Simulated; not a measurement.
A run. Input:

Input:
```yaml
crystal:
  lattice:
    - [0.0, 3.284254888, 3.284254888]
    - [3.284254888, 0.0, 3.284254888]
    - [3.284254888, 3.284254888, 0.0]
  atoms:
    - { symbol: Te, position: [0.0, 0.0, 0.0] }
    - { symbol: Pb, position: [0.5, 0.5, 0.5] }
kpoints:
  mp_grid: { grid: [7, 7, 7] }
  band_path:
    path:
      - [[0.0, 0.0, 0.0], [0.5, 0.0, 0.5], [0.625, 0.25, 0.625]]  # Γ-X-U
      - [[0.375, 0.375, 0.75], [0.0, 0.0, 0.0], [0.5, 0.5, 0.5], [0.5, 0.25, 0.75], [0.5, 0.0, 0.5]]  # K-Γ-L-W-X
      - [VBM, CBM]
    npoints: 18
basis: { xc_grid: 2 }
hamiltonian:
  xc: pbe
  pseudopotentials: { kind: paw }
scf:
  n_extra_bands: 8
  convergence: { dr2_threshold: 0.0000000001 }
  occupations: { method: fixed }
checkpoint: { write: static.run }
output:
  forces: true
  stress: true
  eigenvalues: true
  cutoff_correction: 700 eV
  dos:
    e_range: [-15.0, 12.0]
    de: 0.05
    nscf_kmesh: { grid: [11, 11, 11] }
    projected: { site_lists: { cell: [Pb, Te] } }
```

Output (shortened):

```
Pseudopotential: Te, paw, valence charge 16
Pseudopotential: Pb, paw, valence charge 14
Functional definition: PBE
Crystal: 2 atoms, lattice volume = 70.850 Å³
Basis set: ecut = 420 eV, 1411 PW (Γ), exchange–correlation on 64×64×64 points (8 copies of the dense FFT grid, shifted against one another)
Bands: 23, of which v1, the nominal top of the filled ones, is band 15 counted from 1 (14 counted from 0)
Symmetry: 48 space group operations
Space group: Fm-3m (ITA 225), of the structure as read, at distance tolerance 4.1e-5 Å
k-points: 20 of 343
SCF iter   1: F=—  HF=-18887.188683 eV  |F-HF|=—  |Δ(HF+E_count)|=         —  Δρ=5.21e-4  dr2=2.69e-4  ethr=1.77e-3  ⟨swp⟩=4.9  Hψ=1829  notcnv=0  defer=110
preconditioner: auto → none
SCF iter   2: F=—  HF=-18887.187066 eV  |F-HF|=—  |Δ(HF+E_count)|=   1.62e-3  Δρ=3.66e-4  dr2=8.62e-5  ethr=8.96e-7  ⟨swp⟩=3.6  Hψ=1134  notcnv=0  defer=114
SCF iter   3: F=—  HF=-18887.187064 eV  |F-HF|=—  |Δ(HF+E_count)|=   2.15e-6  Δρ=1.69e-4  dr2=1.28e-5  ethr=2.87e-7  ⟨swp⟩=2.0  Hψ=560  notcnv=0  defer=111
SCF iter   4: F=—  HF=-18887.187095 eV  |F-HF|=—  |Δ(HF+E_count)|=   3.19e-5  Δρ=6.47e-5  dr2=3.08e-6  ethr=4.27e-8  ⟨swp⟩=2.0  Hψ=705  notcnv=0  defer=102
SCF iter   5: F=—  HF=-18887.187091 eV  |F-HF|=—  |Δ(HF+E_count)|=   4.12e-6  Δρ=2.57e-5  dr2=4.85e-7  ethr=1.03e-8  ⟨swp⟩=2.0  Hψ=698  notcnv=0  defer=76
SCF iter   6: F=—  HF=-18887.187091 eV  |F-HF|=—  |Δ(HF+E_count)|=   6.28e-8  Δρ=6.46e-6  dr2=2.91e-8  ethr=1.62e-9  ⟨swp⟩=2.0  Hψ=599  notcnv=0  defer=75
SCF iter   7: F=—  HF=-18887.187091 eV  |F-HF|=—  |Δ(HF+E_count)|=   1.69e-8  Δρ=7.23e-7  dr2=3.20e-10  ethr=9.70e-11  ⟨swp⟩=2.0  Hψ=699  notcnv=0  defer=74
SCF iter   8: F=-18887.187091 eV  HF=-18887.187091 eV  |F-HF|=4.37e-11  |Δ(HF+E_count)|=  2.69e-10  Δρ=1.94e-7  dr2=3.16e-11  ethr=1.00e-12  ⟨swp⟩=11.8  Hψ=3141  notcnv=0
SCF 1 converged in 8 iterations: F = -18887.187091 eV  dr2 = 3.16e-11
NSCF: frozen V_eff on 16 k-points
NSCF: frozen V_eff on 16 k-points
NSCF: frozen V_eff on 16 k-points
NSCF: frozen V_eff on 16 k-points
NSCF: frozen V_eff on 9 k-points
NSCF: frozen V_eff on 11 k-points
NSCF: frozen V_eff on 3 k-points
NSCF: frozen V_eff on 3 k-points
NSCF: frozen V_eff on 3 k-points
NSCF: frozen V_eff on 129 k-points
NSCF: frozen V_eff on 56 k-points
SCF converged after 8 iterations
Free energy (F): -18887.187091 eV
Harris-Foulkes:  -18887.187091 eV  (|F-HF|=4.37e-11)
Internal energy: -18887.187091 eV  (E = F + TS)
E sigma→0 (E₀):  -18887.187091 eV
Estimated correction to a cutoff of 700 eV: -0.001672 eV
Fermi energy:    7.841771 eV
--- Per-component energies (eV) ---
  E_band       = -334.865039
  E_kinetic    = 467.038488
  E_local      = -2458.627475  (includes V_loc(G=0)·N_el)
  E_nonlocal   = 39.732200
  E_hartree    = 1282.719642
  E_xc         = -344.959912
  E_vxc        = -236.284833  (∫ρ·V_xc dr)
  E_paw        = -15066.431398  (= ΣΔE_a)
  E_vpaw       = -712.162156  (= ΣTr[D̂ρ^β])
  E_aug_tail   = -0.000159  (compensation charges beyond the density's cutoff)
  E_ewald      = -2806.658477
  E_smearing   =  0.000000  (= −TS)
  E_closure    = 0.000000  (closes the sum)
  Σ components = -18887.187091   (vs F -18887.187091, Δ=0.00e0)
  [band-id]    e_kinetic+e_local+e_nonlocal+2·e_hartree+e_vxc+e_vpaw+e_augmentation_tail = -334.864651   (vs E_band -334.865039, Δ=3.88e-4)
--- Forces (eV/Å), atoms counted from 1 ---
  atom   1  Te     0.00000000     0.00000000     0.00000000
  atom   2  Pb     0.00000000     0.00000000     0.00000000
  max |Σ_I F_I| component: 0.0 eV/Å
--- Stress (GPa, compression-positive) ---
        0.003912       0.000000       0.000000
        0.000000       0.003912       0.000000
        0.000000       0.000000       0.003912
  P = ⅓ Tr σ = 0.0039 GPa (0.039 kbar)
--- Band table (eV; the first three rows and the last of 20) ---
  k-point 0: bands = ["-28.0455", "-28.0455", "-28.0411", "-28.0411", "-28.0411", "-8.7186", "-8.7186", "-8.7135", "-8.7135", "-8.7135", "-3.6898", "2.2274", "6.7694", "6.7694", "6.7694", "11.9566", "11.9566", "11.9566", "13.8642", "13.8642", "13.8642", "15.3465", "15.4666"]
  k-point 1: bands = ["-28.0455", "-28.0455", "-28.0411", "-28.0411", "-28.0411", "-8.7207", "-8.7207", "-8.7131", "-8.7112", "-8.7112", "-3.5277", "1.7557", "6.8185", "6.8185", "7.0138", "11.0559", "11.2735", "11.2735", "13.7049", "14.2297", "14.2297", "16.4972", "16.8333"]
  k-point 2: bands = ["-28.0454", "-28.0454", "-28.0410", "-28.0409", "-28.0409", "-8.7261", "-8.7261", "-8.7121", "-8.7051", "-8.7051", "-3.0729", "0.7285", "6.9689", "6.9689", "7.4523", "9.7948", "10.1809", "10.1809", "14.2129", "15.2285", "15.2285", "18.4551", "19.0945"]
  k-point 19: bands = ["-28.0456", "-28.0453", "-28.0410", "-28.0408", "-28.0405", "-8.7513", "-8.7204", "-8.7098", "-8.7042", "-8.6938", "-2.0724", "0.0885", "4.3822", "4.9661", "7.3615", "9.9079", "12.5946", "13.3561", "14.0658", "15.2125", "18.2906", "18.6559", "19.4711"]
```

Cost: about 10 core-seconds (a rough figure) on shared cores.

The PBE relaxation kept the symmetry of its start. Spin–orbit coupling is left out wherever it is not named.

Potentials: the later of the program's two PAW sets.

The program is a plane-wave DFT code.
